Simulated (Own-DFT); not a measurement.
# Which arrangement is lower? As24Ga24, 48 atoms

All numbers below are calculated, not measured. The program, named Own-DFT, is a retired in-house plane-wave density functional code that no person has reviewed. Each row is one single-point run on a periodic cell that was not relaxed, without spin or spin-orbit coupling.

Settings of every run: PBE; PseudoDojo norm-conserving scalar-relativistic files; cutoff 42 hartree; 4 x 4 x 2 k mesh centred on Gamma; Fermi-Dirac smearing of 0.1 eV.

Known limits, some of them of some rows only: forces on such cells moved up to 12 meV/angstrom on a denser k mesh; forces on such cells passed a denser k mesh, each cell not checked; stress not checked against mesh or cutoff.

All cells hold the same atoms in the same cell, with vectors in Å (5.653, -5.653, 0.000); (0.000, 5.653, -5.653); (11.307, 11.307, 11.307); where a plane is slipped, the third vector is tilted by the slip. Every atom was moved at random from its ideal site; u is the rms move along one axis. E is the free energy of the cell above the lowest run. The arrangements:

- A: twinned zincblende GaAs
- B: zincblende GaAs, one glide plane slipped by 0.65 of a partial step (1.50 Å)
- C: zincblende GaAs, one glide plane slipped by 0.80 of a partial step (1.85 Å)
- D: zincblende GaAs, one glide plane slipped by 0.90 of a partial step (2.08 Å)

```
arrangement,u (Å),E (eV)
A,0.0282,0.029
A,0.0291,0.132
A,0.0294,0.000
A,0.0543,1.992
A,0.0569,1.700
A,0.0636,2.328
B,0.0295,5.475
B,0.0296,5.395
B,0.0312,5.401
B,0.0578,7.224
B,0.0619,8.312
B,0.0655,7.740
C,0.0281,2.566
C,0.0299,2.723
C,0.0340,3.191
C,0.0580,4.473
C,0.0585,4.627
C,0.0656,4.844
D,0.0287,1.005
D,0.0292,0.825
D,0.0308,0.934
D,0.0583,2.685
D,0.0591,3.363
D,0.0599,3.105
```

Question: once the cost of the random moves is taken out, how do the arrangements rank?

## Worked answer

Fit E = a + b u², with one b for all and one a for each arrangement, and with residuals divided by u², since the noise grows with the moves. Then b = 771 eV/Å², the scatter at u = 0.04 Å is 0.17 eV, and against A:

- B: 5.32 ± 0.07 eV (higher)
- C: 2.63 ± 0.07 eV (higher)
- D: 0.85 ± 0.07 eV (higher)

These are energies of unrelaxed cells. Relaxing the atoms lowers the strained arrangements most, so the gaps would shrink and small ones could change sign.
